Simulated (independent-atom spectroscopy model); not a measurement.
Calculated: refractive index n = 1 − δ + i β from Henke atomic scattering factors, independent atoms; the tables cover 30 eV to 30 keV.

The intended calculation: BaSrEr₄O₈, density 8.009 g/cm³, photon energy 676.8 eV.

Q: This was typed. What does the program do?

```yaml
formula: Ba8Sr4ErO
density: 8.009   # g/cm3
photon_energy: 676.8   # eV
```

A: It runs and returns δ = 1.406e-03, β = 5.388e-04. The atom counts were typed in reverse order, Ba₈Sr₄ErO for BaSrEr₄O₈. The sound input gives δ = 1.808e-03 and β = 7.683e-04.
